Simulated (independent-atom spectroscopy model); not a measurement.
# GdSi₂Rh₃: photoelectron survey

Material: GdSi₂Rh₃, density 9.028 g/cm³ (from a DFT-relaxed cell). Peak areas are calculated for a homogeneous solid (computed cross sections, dipole angular factors, TPP-2M paths, tabulated binding energies of the elements, no chemical shifts). The TPP-2M gap parameter is set to 0, which shortens the paths if the solid is an insulator. At this photon energy non-dipole terms are ignored and TPP-2M is extrapolated. Listed are full shells bound by more than 14 eV, with kinetic energy above 150 eV and area above 1 % of the strongest (a doublet is listed only if both partners pass the cuts on binding and kinetic energy, and then whole if its stronger partner passes 1 %); Auger lines and the 2s levels of N, O and F are left out, and shallow levels are bands in real solids.

Input settings:

```yaml
task: "xps"
elements: ["Gd", "Si", "Rh"]
counts: [1, 2, 3]
density: 9.028   # g/cm^3
photon_energy: 9251.7   # eV
source_analyser_angle: 45   # deg
valence_electrons: 44
tpp_gap_parameter: 0.0   # eV
```

Conditions: photon energy 9251.7 eV, 45° between source and analyser.

Peaks as binding energy (eV) (assignment, relative intensity): 20.0 (Gd 5p, 1.5), 47.3 (Rh 4p3/2, 3.4), 50.5 (Rh 4p1/2, 2.0), 81.4 (Rh 4s, 3.5), 142.6 (Gd 4d, 4.9), 149.7 (Si 2s, 1.3), 271.0 (Gd 4p3/2, 6.5), 286.0 (Gd 4p1/2, 3.9), 307.2 (Rh 3d5/2, 3.9), 311.9 (Rh 3d3/2, 2.8), 378.6 (Gd 4s, 4.0), 496.5 (Rh 3p3/2, 20.9), 521.3 (Rh 3p1/2, 12.0), 628.1 (Rh 3s, 18.0), 1189.6 (Gd 3d5/2, 13.1), 1221.9 (Gd 3d3/2, 9.6), 1544.0 (Gd 3p3/2, 26.6), 1688.0 (Gd 3p1/2, 15.7), 1839.0 (Si 1s, 16.8), 1881.0 (Gd 3s, 14.1), 3004.0 (Rh 2p3/2, 100.0), 3146.0 (Rh 2p1/2, 57.0), 3412.0 (Rh 2s, 69.4), 7243.0 (Gd 2p3/2, 57.5), 7930.0 (Gd 2p1/2, 25.3), 8376.0 (Gd 2s, 10.6).
